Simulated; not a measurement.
**Al₂Ni₃ and its competing phases**

All numbers below come from DFT PBE, scalar-relativistic, plane waves, PAW. Settings: cutoff 420 eV, Γ-centred meshes spaced at most about 0.3 Å⁻¹, and about 0.25 Å⁻¹ or finer for metals (2π included), Gaussian smearing. No spin polarisation.

Formation energies are uncorrected and refer to the elements' standard structures at the same level.

Temperature and zero-point effects are left out.

The competitors are the elements and 7 reference phases of this chemical system (from databases or known types: Al3Ni, Al3Ni2, Al3Ni5, Al4Ni3, AlNi, AlNi2, AlNi3), relaxed at the same level; other known phases may be missing.

The candidate was reached from: Al and Ni ordered on hcp sites.

Space group P6_3/mmc (No. 194). a = 2.706 Å, b = 2.706 Å, c = 19.244 Å, α = 90.00°, β = 90.00°, γ = 120.00°
```
atom  site  symmetry       x       y       z
  Al    4f       3m. 0.3333  0.6667  0.6498
  Ni    4f       3m. 0.3333  0.6667  0.0514
  Ni    2c      -6m2  0.3333  0.6667  0.2500
```

Problem. Where does it stand against these competitors?

Solution. Not stable. Its formation energy is -0.336 eV/atom. The lowest competing mixture at this composition is this:

```csv
phase,space group,source,share of atoms,ΔE_f (eV/atom)
Al3Ni5,Cmmm (No. 65),Materials Project,0.8000,-0.562
AlNi,P4/mmm (No. 123),Materials Project,0.2000,-0.653
```

The mixture lies at -0.580 eV/atom, and the candidate lies 0.24 eV/atom above it. The candidate matches no cell in the subsets of the Crystallography Open Database and the Materials Project at hand. The margin is far too high for a likely synthesis.
